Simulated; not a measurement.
**Question.** ZrSiS in space group P4/nmm (No. 129; Zr on 2c, Si on 2a, S on 2c) is relaxed with the unnamed program at the LDA level (PAW). What lattice parameters of the conventional cell result?

**Answer.** a = 3.498 Å, c = 7.974 Å.

**Question.** Give the free coordinates with the occupied sites.

**Answer.** In one choice of origin and axes:

| atom | site | symmetry | x | y | z |
|---|---|---|---|---|---|
| Zr | 2c | 4mm | 0.5000 | 0.0000 | 0.2715 |
| Si | 2a | -4m2 | 0.0000 | 0.0000 | 0.0000 |
| S | 2c | 4mm | 0.0000 | 0.5000 | 0.3798 |

**Question.** Is it a metal or does it have a gap at this level?

**Answer.** No gap at this level.

The first step of the workflow began from a Materials Project structure, measured or hypothetical; the Crystallography Open Database files this formula in space group No. 129, but the cells were not matched. Whether it is the stable phase at ambient conditions was not checked. The LDA relaxation kept the symmetry of its start; of distortions, only those at the zone centre were tested. No spin polarisation was allowed. Scalar-relativistic: spin–orbit coupling is off unless named, which matters more the heavier the elements.

Potentials: the later of the program's two PAW sets.
